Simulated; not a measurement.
Rb2NaYF6 in space group Fm-3m (No. 225; Rb on 8c, Na on 4b, Y on 4a, F on 24e) at seven volumes, r²SCAN (plane waves, PAW), atoms relaxed at each in a fixed cubic cell. One row is withheld.

```json
[
 {"V (Å³/atom)": "15.658", "P (GPa)": "5.02", "gap on the k-mesh (eV)": "8.11"},
 {"V (Å³/atom)": "16.174", "P (GPa)": "3.01", "gap on the k-mesh (eV)": "7.93"},
 {"V (Å³/atom)": "16.690", "P (GPa)": "?", "gap on the k-mesh (eV)": "?"},
 {"V (Å³/atom)": "17.206", "P (GPa)": "0.00", "gap on the k-mesh (eV)": "7.60"},
 {"V (Å³/atom)": "17.722", "P (GPa)": "-1.11", "gap on the k-mesh (eV)": "7.45"},
 {"V (Å³/atom)": "18.239", "P (GPa)": "-2.02", "gap on the k-mesh (eV)": "7.31"},
 {"V (Å³/atom)": "18.755", "P (GPa)": "-2.76", "gap on the k-mesh (eV)": "7.18"}
]
```

### Question
Fit the shown pressures and predict the withheld one.

### Answer
Third-order Birch–Murnaghan: P = (3/2)B₀(x^(7/2) − x^(5/2))[1 + (3/4)(B′ − 4)(x − 1)] with x = (V₀/V)^(2/3). Least squares on the six rows gives V₀ = 17.206 Å³/atom, B₀ = 40.84 GPa, B′ = 5.63. At V = 16.690, x = 1.0205 and P = 1.35 GPa. The run itself gave 1.37 GPa.

### Question
Do the same for the gap.

### Answer
A parabola in y = ln(V/V₀) gives E_g = 7.60 + (-5.1)y + (3)y² eV; at y = -0.0304 that is 7.76 eV. The run gave 7.76 eV.

The first step of the workflow began from a Materials Project structure, measured or hypothetical; the Crystallography Open Database files this formula in space group No. 225, but the cells were not matched. Its standing as an ambient phase is unchecked. The cell was relaxed with r²SCAN under the symmetry of its start; its stability against distortions is not shown here. No spin polarisation was allowed. Scalar-relativistic: spin–orbit coupling is off unless named, which matters more the heavier the elements.

Potentials: the later of the program's two PAW sets.
